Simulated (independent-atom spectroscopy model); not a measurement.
Calculated with the Sherman equation for a thick sample under monochromatic light: primary fluorescence only, ideal detector. Only a fixed set of main lines is modelled (Kα, Kβ; from Sc Lℓ, Lη, Lα, Lβ1-4,6,15, Lγ1-3; from Gd Mα and Mβ, which are rough), and Siegbahn partners within 80 eV are merged at their weighted mean. Lines under 1 keV or 0.3 % are left out. Conditions: 22.163 keV photons, incidence 45°, take-off 45° from the surface.

**Question.** Every element of the compound shows at least one peak. Which elements are present, and in what ratio?

| energy (keV) | relative intensity |
| --- | --- |
| 4.509 | 27.2 |
| 4.932 | 4.4 |
| 6.925 | 100.0 |
| 7.649 | 17.0 |

**Answer.** TiCo. Assignments: 4.509 Ti Kα1,2, 4.932 Ti Kβ1,3, 6.925 Co Kα1,2, 7.649 Co Kβ1,3. In a thick sample the intensity ratios also depend on absorption in the matrix, so the composition follows only by matching a full calculation.
